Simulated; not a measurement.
SiGe in space group R-3m (No. 166; Si on 6c, Ge on 6c) under volume change, PBE (plane waves, PAW), shape and atoms relaxed at each volume.

```
V (Å³/atom)  E − E(relaxed) (meV/atom)  P (GPa)  gap on the k-mesh (eV)
-----------  -------------------------  -------  ----------------------
19.988                            48.9     8.64                    0.40
20.647                            20.5     5.27                    0.41
21.306                             4.8     2.41                    0.40
21.965                             0.0     0.00                    0.38
22.624                             4.3    -2.04                    0.34
23.283                            16.3    -3.75                    0.30
23.942                            34.8    -5.19                    0.25
```

What does a third-order Birch–Murnaghan fit give for V₀, B₀ and B′?

V₀ = 21.97 Å³/atom, B₀ = 73.6 GPa, B′ = 4.6.

The start of the workflow was typed in or built on a structure type; neither database checked (COD, Materials Project) lists it. Whether it is the stable phase at ambient conditions was not checked. The cell was relaxed with PBE under the symmetry of its start; its stability against distortions is not shown here. Spin–orbit coupling is left out wherever it is not named.

Potentials: the earlier of the program's two PAW sets.
